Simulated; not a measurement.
# NaFeO2-type KCmTe2

Computed with an electronic-structure code (plane waves, PAW, 420 eV cutoff): PBE, scalar-relativistic, collinear spin, Γ-centred 6×6×6 mesh, 0.05 eV Gaussian smearing. The datasets are the program's generated set soft_2.

```
K Cm Te
1.0
     2.28989    1.32207    8.25073
    -2.28989    1.32207    8.25073
     0.00000   -2.64413    8.25073
K Cm Te
1 1 2
Direct
  0.50000 0.50000 0.50000
  0.00000 0.00000 0.00000
  0.26309 0.26309 0.26309
  0.73691 0.73691 0.73691
```

The structure was built from a prototype; whether the compound forms in it isn't claimed.

The geometry is fixed. Moments are started on Cm in several ways. q is the propagation vector of an order in a doubled cell, in units of this cell's reciprocal vectors; doubled cells take an equivalent mesh or are counted from a ferromagnetic run in the same cell, unless said otherwise. Energies count from the first row, the state in which the cell was relaxed.

The starts:
- ferromagnetic
- no spin polarisation
- antiparallel, q = (0, 0, 1/2)
- antiparallel, q = (0, 1/2, 1/2)
- antiparallel, q = (1/2, 1/2, 1/2)

**Question.** Which start ends lowest?

**Answer.** Lowest, alike within 0.5 meV/atom: antiparallel, q = (0, 0, 1/2); antiparallel, q = (0, 1/2, 1/2).

```csv
start,largest typed moment (μB),ΔE (meV/atom),gap on the mesh (eV),P (GPa),final spin moments (μB)
ferromagnetic,7.45*,0.0,0.85,0.0,Cm 6.77
no spin polarisation,0.00,1367.4,metal,-1.7,none
"antiparallel, q = (0, 0, 1/2)",7.00,-3.6,1.23,0.0,"Cm 6.74, -6.74"
"antiparallel, q = (0, 1/2, 1/2)",7.00,-3.5,1.23,0.0,"Cm 6.74, -6.74"
"antiparallel, q = (1/2, 1/2, 1/2)",7.00,-0.1,0.92,0.0,"Cm 6.77, -6.77"
```

A star marks runs that didn't start from the typed moments alone: they went on from the state of an earlier run.

The next distinct energy lies only 3.5 meV/atom above the lowest at one geometry; relaxing each state, or a finer mesh, could change the order.

The atoms aren't at rest in: no spin polarisation (forces up to 0.46 eV/Å), so relaxing would lower that row.

The row without spin polarisation prices the pairing of the open shell's electrons, not a magnetic ordering energy.

Only orders that fit these small cells were tried, so the real crystal's order may be another.

Hund's first rule gives Cm³⁺ with 7 f electrons 7 unpaired spins, a spin moment of 7 μB; the run has 6.74 μB on Cm (atomic spheres) and 7.22 f electrons on orthogonalised orbitals. The moment is close to the ion's, so in this run the shell is localised and nearly fully polarised.

Semilocal functionals without a U place occupied f levels too high and empty ones too low, so gaps that touch them come out too small. Spin–orbit coupling, which matters for such heavy elements, is left out. Site moments are of spin, integrated over atomic spheres.

A lower state of the open shells can't be excluded.

Run times: 7 of the runs behind this (inputs of 4 to 8 atoms) took 9.9 s to 5.9 min of wall time each (median 25 s), on 2 threads of Arm Neoverse V2. Among them: PBE fixed-volume relaxation (4 atoms), 22 s; PBE single point (5 runs, 4 to 8 atoms), 9.9 to 77 s each. Launch command: `dft run input.yaml --threads 2 --pin off --max-ram 3072MiB --backend cpu --events-out ev --progress --plain --runs-dir out`. Each time covers all that its run computed. The hosts were shared, and the program was a development build.
